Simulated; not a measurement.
A plane-wave DFT run (scalar-relativistic PAW potentials unless the input names others): input and command.

```yaml
crystal:
  lattice:
    - [-2.0656841486, 2.0656841486, 5.0605292702]
    - [2.0656841486, -2.0656841486, 5.0605292702]
    - [2.0656841486, 2.0656841486, -5.0605292702]
  atoms:
    - { symbol: Sr, position: [0.0, 0.0, 0.0] }
    - { symbol: Ni, position: [0.75, 0.25, 0.5] }
    - { symbol: Ni, position: [0.25, 0.75, 0.5] }
    - { symbol: As, position: [0.6363355055, 0.6363355055, 0.0] }
    - { symbol: As, position: [0.3636644945, 0.3636644945, 0.0] }
basis:
  ecutwfc: 420
kpoints:
  mp_grid: { grid: [12, 12, 12] }
hamiltonian:
  xc: pbe
scf:
  occupations: { method: gaussian, width: 0.1 }
  max_iter: 2
output:
  forces: true
  eigenvalues: true
  stress: true
```

```bash
dft run input.yaml --threads 2 --pin off --max-ram 5120MiB --backend cpu --events-out ev --progress --plain --runs-dir out
```

Abridged log:
```
Pseudopotentials: kind: paw
Pseudopotential: Sr, paw, valence charge 10, recommended cutoff 420 eV (normal)
Pseudopotential: Ni, paw, valence charge 18, recommended cutoff 420 eV (normal)
Pseudopotential: As, paw, valence charge 15, recommended cutoff 420 eV (normal)
Functional definition: PBE
Crystal: 5 atoms, lattice volume = 86.374 Å³
Basis set: ecut = 420 eV, 1677 PW (Γ), FFT grids on a1+a3, a2+a3, a3, exchange–correlation on 60×60×80 points (8 copies of the dense FFT grid, shifted against one another)
Bands: 46, of which v1, the nominal top of the filled ones, is band 38 counted from 1 (37 counted from 0)
Symmetry: 16 space group operations
Space group: I4/mmm (ITA 139), of the structure as read, at distance tolerance 4.4e-5 Å
k-points: 163 of 1728
Initial density: superposition of atomic densities (neutral atoms: chi_scale 0, normalization atom), corrected by the library's trained network
Initial wavefunctions: pseudopotential atomic-orbital guess
Functional: x = pbe(κ = 0.804, μ = 0.21951497), c = pbe(β = 0.06672455)
SCF iter   1: F=—  HF=-24939.218850 eV  |F-HF|=—  |Δ(HF+E_count)|=         —  Δρ=5.37e-3  dr2=2.18e-2  ethr=1.77e-3  ⟨swp⟩=7.0  Hψ=81210  notcnv=0
SCF iter   2: F=—  HF=-24939.217146 eV  |F-HF|=—  |Δ(HF+E_count)|=   1.70e-3  Δρ=2.04e-3  dr2=4.39e-3  ethr=2.86e-5  ⟨swp⟩=3.7  Hψ=39590  notcnv=0
```

Question: What is wrong with this input?

Answer: The fault is too few SCF iterations (scf.max_iter: not typed → 2, the first being the value of the sound run). Setting it back cures it. The log, from which this was withheld above, says: «Error: did not converge after 2 iterations: dr2 = 4.39e-3 (threshold 1.00e-7), under the density mixer `msr1`, which `scf.mixing.algorithm: auto` chose by the deck's other keys (type `scf.mixing.algorithm: msr1` to keep it); raise `scf.max_iter`, which need not help a stalled SCF, or adjust the mixing (`scf.mixing`) or, under a smearing, its width (`scf.occupations.width` …» The run stopped without converging. A reference run on usual settings, whose relaxation ended at this geometry, converged, and the end of its own relaxation has pressure 3.61 GPa, largest force 0.008 eV/Å, no gap on the mesh (its cell was held, or driven to that pressure on purpose).

It took 16 s on 2 threads of Arm Neoverse V1 (shared host), peak memory 0.66 GiB.